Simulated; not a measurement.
# Calculated with an electronic-structure code: CuF2, settings compared

Run with:

```bash
dft run input.yaml --threads 1 --pin off --max-ram 2560MiB --backend cpu --events-out ev --progress --plain --runs-dir out
```

input.yaml:

```yaml
crystal:
  lattice:
    - [4.72502976, 0.0, 0.0]
    - [0.0, 4.72502976, 0.0]
    - [0.0, 0.0, 3.10600623]
  atoms:
    - { symbol: Cu, position: [0.0, 0.0, 0.0], spin: 0.8 }
    - { symbol: Cu, position: [0.5, 0.5, 0.5], spin: 0.8 }
    - { symbol: F, position: [0.304, 0.304, 0.0] }
    - { symbol: F, position: [0.696, 0.696, 0.0] }
    - { symbol: F, position: [0.804, 0.196, 0.5] }
    - { symbol: F, position: [0.196, 0.804, 0.5] }
kpoints:
  mp_grid: { grid: [4, 4, 6], shift: [0, 0, 0] }
magnetization:
  spin_polarized: true
scf:
  occupations: { method: fermi_dirac }
hamiltonian:
  pseudopotentials: { kind: paw }
  xc: r2scan
basis:
  ecutwfc: 500
output:
  forces: true
  stress: true
  eigenvalues: true
```

Origin of the cell: a known structure type with other elements, at an estimated volume, so it need not be a known compound.

The smearing width isn't typed, so it takes its default of 0.1 eV.

Output of this run (shortened):

```
SCF iter   1: F=—  HF=-16507.235865 eV  Δρ=1.94e-1  dr2=3.84e1  dr2_τ=6.80e-2  dr2_m=2.33e0  M=0.609 μB ∫|m|=0.627 μB  defer=5
SCF iter   2: F=—  HF=-16499.687831 eV  Δρ=4.38e-2  dr2=2.18e0  dr2_τ=8.34e-2  dr2_m=1.53e-1  M=1.283 μB ∫|m|=1.294 μB  defer=112  κ⁻¹=1.0e0(r=1)
SCF iter   3: F=—  HF=-16499.529340 eV  Δρ=2.18e-2  dr2=5.25e-1  dr2_τ=1.04e-2  dr2_m=1.14e-1  M=1.643 μB ∫|m|=1.662 μB  defer=112  κ⁻¹=7.4e-3(r=2)
SCF iter   4: F=—  HF=-16499.761492 eV  Δρ=1.82e-2  dr2=2.09e-1  dr2_τ=3.13e-3  dr2_m=9.56e-2  M=1.938 μB ∫|m|=1.986 μB  defer=113  κ⁻¹=1.7e-3(r=3)
SCF iter   5: F=—  HF=-16500.106002 eV  Δρ=1.41e-2  dr2=5.76e-2  dr2_τ=1.24e-3  dr2_m=4.59e-2  M=2.000 μB ∫|m|=2.099 μB  defer=115  κ⁻¹=6.6e-4(r=4)
[… 8 lines left out …]
SCF iter  14: F=—  HF=-16500.554456 eV  Δρ=6.45e-5  dr2=4.25e-6  dr2_τ=6.72e-8  dr2_m=1.49e-7  M=2.000 μB ∫|m|=2.106 μB  defer=116  κ⁻¹=1.8e-5(r=8)
SCF iter  15: F=—  HF=-16500.554449 eV  Δρ=3.58e-5  dr2=1.07e-6  dr2_τ=3.35e-8  dr2_m=7.32e-9  M=2.000 μB ∫|m|=2.106 μB  defer=116  κ⁻¹=3.3e-6(r=8)
SCF iter  16: F=—  HF=-16500.554457 eV  Δρ=2.23e-5  dr2=4.07e-7  dr2_τ=6.28e-9  dr2_m=1.78e-8  M=2.000 μB ∫|m|=2.106 μB  defer=116  κ⁻¹=8.0e-6(r=8)
SCF iter  17: F=—  HF=-16500.554459 eV  Δρ=9.10e-6  dr2=7.14e-8  dr2_τ=1.56e-9  dr2_m=9.61e-10  M=2.000 μB ∫|m|=2.106 μB  κ⁻¹=4.8e-6(r=8)
SCF iter  18: F=-16500.554459 eV  HF=-16500.554459 eV  Δρ=4.94e-6  dr2=2.53e-8  dr2_τ=3.94e-10  dr2_m=3.74e-10  M=2.000 μB ∫|m|=2.106 μB
SCF 1 converged in 18 iterations: F = -16500.554459 eV  dr2 = 2.53e-8
this state was not tested for a lower state beside it, because the mixer in use, unlike msr1, does not test its closes by its own steps (another_mixer; see scf.mixing.algorithm and scf.lower_state_search)
SCF converged after 18 iterations
Magnetization: 2.0000 μB (34.0000 up, 32.0000 down)
Absolute magnetization: 2.1010 μB (∫|ρ↑−ρ↓|, with the PAW one-centre terms)
Spin contamination: 0.0032 ħ² per cell (⟨S²⟩ above its minimum at these occupations)
Per-site moments (μB) at R_I (Å): [(0.773656, 0.837948), (0.773656, 0.837948), (0.119002, 0.837948), (0.119002, 0.837948), (0.119002, 0.837948), (0.119002, 0.837948)]
Free energy (F): -16500.554459 eV
Harris-Foulkes:  -16500.554459 eV  (|F-HF|=2.32e-8)
Internal energy: -16500.462595 eV  (E = F + TS)
E sigma→0 (E₀):  -16500.508527 eV
Entropy (-TS):   -0.091864 eV (-15.311 meV/atom)
Fermi energy:    6.277268 eV
--- Per-component energies (eV) ---
  E_band       = -1277.850042
  E_kinetic    = 1416.422216
  E_local      = -12713.590511  (includes V_loc(G=0)·N_el)
  E_nonlocal   = 1087.959453
  E_hartree    = 5419.686127
  E_xc         = -478.362981
  E_vxc        = -702.854760  (∫ρ·V_xc dr)
  E_paw        = -4166.823826  (= ΣΔE_a)
  E_vpaw       = -1255.064415  (= ΣTr[D̂ρ^β])
  E_aug_tail   = 0.003924  (compensation charges beyond the density's cutoff)
  E_vtau       = 49.907120  (kinetic-family band-sum trace: ∫τ·v_τ [+ j·A + Jᵃ·Aᵃ] dr)
  E_ewald      = -7065.029213
  E_core_change = -0.727782  (= ΣΔE_core)
[… 5 lines left out …]
  atom   2  Cu    -0.000000     0.000000     0.000000
  atom   3  F      0.068716     0.068716     0.000000
  atom   4  F     -0.068716    -0.068716     0.000000
  atom   5  F      0.068716    -0.068716     0.000000
  atom   6  F     -0.068716     0.068716     0.000000
  max |Σ_I F_I| component: 2.78e-17 eV/Å
--- Stress (GPa, compression-positive) ---
       -3.331896       0.000000       0.000000
        0.000000      -3.331896       0.000000
        0.000000       0.000000      -4.278921
  P = ⅓ Tr σ = -3.6476 GPa (-36.476 kbar)
```

The same input was run again with these changes:

1. `scf.algorithm` default → density_mixing; `hamiltonian.xc` r2scan → pbesol
2. `scf.eigensolver.kind` default → davidson; `hamiltonian.dispersion` default → d3bjatm
3. `hamiltonian.pseudopotentials` { kind: paw } → { kind: paw, source: jth }
4. `scf.max_iter` default → 5

```
 run                end  SCF iterations  P (GPa)  max force component (eV/Å)  moment (μB)  ΔE(σ→0) (meV/atom)
base          converged              18    -3.65                       0.069         2.00                   0
   1          converged              14    -3.44                       0.049         1.98                   –
   2          converged              20    -4.36                       0.069         2.00                   –
   3          converged              17    -2.97                       0.055         2.00                   –
   4  SCF not converged               5        –                           –            –                   –
```

Energies are compared only where functional, datasets, charge and starting cell are the same.

Caveats of the base run: one start, so the magnetic state may not be the lowest; the k mesh is coarse if the cell is a metal.

Run 3: the cutoff lies below the datasets' advice.

The base run took 31 s of wall time on 1 CPU thread(s) of a shared host, from the program's own first density.
